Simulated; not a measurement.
## Profile along the Ge–Pd line in hypothetical PdGe (rock salt)

hypothetical PdGe (rock salt)

```cif
data_Ge4Pd4
_chemical_formula_sum 'Ge4 Pd4'
_space_group_name_H-M_alt 'Fm-3m'
_space_group_IT_number 225
_space_group_name_Hall '-F 4 2 3'
_cell_length_a 5.12824
_cell_length_b 5.12824
_cell_length_c 5.12824
_cell_angle_alpha 90.000
_cell_angle_beta 90.000
_cell_angle_gamma 90.000
loop_
_atom_site_label
_atom_site_type_symbol
_atom_site_symmetry_multiplicity
_atom_site_Wyckoff_symbol
_atom_site_fract_x
_atom_site_fract_y
_atom_site_fract_z
_atom_site_occupancy
Ge1 Ge 4 a 0.00000 0.00000 0.00000 1
Pd1 Pd 4 b 0.50000 0.50000 0.50000 1
```
(The calculation used a cell of 2 atoms; values per cell refer to that cell.)

Fields along a shortest Ge–Pd line of a {100} plane (2.56 Å), from Ge to Pd, interpolated on the slice's grid (step about 0.1 Å). These are PBEsol (plane waves to 420 eV, PAW, scalar-relativistic) values and carry that method's errors. k mesh 16×16×16. These are valence fields of a PAW run, semicore shells included where kept as valence: close to a nucleus they are smooth pseudo fields. PdGe is run without spin polarisation. PdGe was placed on the rocksalt prototype; in this space group it isn't among the measured cells at hand, so it is a hypothetical phase, unless it forms under other conditions; the measured ambient cells at hand have space group No. 62. PdGe was relaxed with its symmetry unable to fall.

```tsv
distance from Ge (Å)	valence electron density (e/Å³)	electron localisation function
0.00	56.84	x
0.13	46.53	x
0.26	26.55	x
0.38	11.25	x
0.51	4.10	0.13
0.64	1.66	0.27
0.77	0.87	0.38
0.90	0.56	0.41
1.02	0.44	0.43
1.15	0.39	0.42
1.28	0.39	0.34
1.41	0.46	0.26
1.54	0.65	0.26
1.66	1.10	0.32
1.79	2.28	0.42
1.92	4.55	0.48
2.05	7.63	0.49
2.18	10.60	x
2.30	12.68	x
2.43	13.69	x
2.56	13.95	x
```

x: too close to a nucleus for the ELF to mean much.

Density on the Ge–Pd line (2.56 Å) at its density minimum, 1.2 Å from Ge: 0.38 e/Å³. ELF at that point: 0.4.
